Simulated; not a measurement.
**Is this SiRuN3 stable against decomposition?**

All numbers below come from DFT PBE, scalar-relativistic, plane waves, PAW. All cells share a 420 eV cutoff and Γ-centred k meshes spaced at most about 0.3 Å⁻¹ (about 0.25 or finer for metals, 2π included). No spin polarisation.

Energies over the elements count from the elements' standard structures at the same level (N₂ as a molecule), with no fitted energy shifts.

Temperature and zero-point effects are left out. A magnetic state wasn't ruled out in cells without spin, among them SiRuN3 Amm2.

The competitors are the elements and 9 reference phases of this chemical system (from databases or known types, among them RuN, RuN2, Si2Ru, Si3N4, Si3Ru2, Si3Ru5, SiN, SiRu), relaxed at the same level; other known phases may be missing.

The candidate was reached from: a relaxed cell, shaken at random and relaxed again.

```
CELL_PARAMETERS angstrom
3.12144 0.00000 0.00000
0.00000 1.86768 4.66332
0.00000 -1.86768 4.66332
ATOMIC_POSITIONS crystal
Si 0.50000 0.02553 0.02553
Ru 0.00000 0.34277 0.34277
N 0.00000 0.92835 0.92835
N 0.50000 0.21533 0.21533
N 0.50000 0.49506 0.49506
```

Q: Into what would it decompose?

A: Its formation energy is 0.042 eV/atom. The lowest competing mixture at this composition is this:

| phase | space group | source | share of atoms | ΔE_f (eV/atom) |
| --- | --- | --- | --- | --- |
| Ru | - | element | 0.2000 | 0.000 |
| N₂ gas | - | element | 0.3333 | 0.000 |
| Si3N4 | P6_3/m (No. 176) | COD | 0.4667 | -1.061 |

The mixture lies at -0.495 eV/atom, and the candidate lies 0.54 eV/atom above it. The candidate matches no cell in the subsets of the Crystallography Open Database and the Materials Project at hand. Such a cell could exist only far from equilibrium.
